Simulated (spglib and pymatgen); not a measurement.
# CaGaSi: a form to analyse

```yaml
crystal:
  lattice:
    - [4.10792, 0.00000, 0.00000]
    - [-2.05396, 3.55756, 0.00000]
    - [0.00000, 0.00000, 4.40848]
  atoms:
    - { symbol: Ca, position: [0.66667, 0.33333, 0.00000] }
    - { symbol: Ga, position: [0.00000, 0.00000, 0.50000] }
    - { symbol: Si, position: [0.33333, 0.66667, 0.50000] }
```

**Question.** Give the reciprocal lattice vectors (with 2π) and the volume of the Brillouin zone.

**Answer.** rows in 1/Å:
```
1.5295  0.8831  0.0000
0.0000  1.7661  0.0000
0.0000  0.0000  1.4252
```

Zone volume 3.850 Å⁻³.

**Question.** Reduce the Γ-centred 12×12×10 Monkhorst–Pack mesh by symmetry and time reversal: how many points are left?

**Answer.** 114 of 1440.

Structure: Materials Project mp-1227042, relaxed with DFT. By spglib and pymatgen, symprec 0.01 Å.
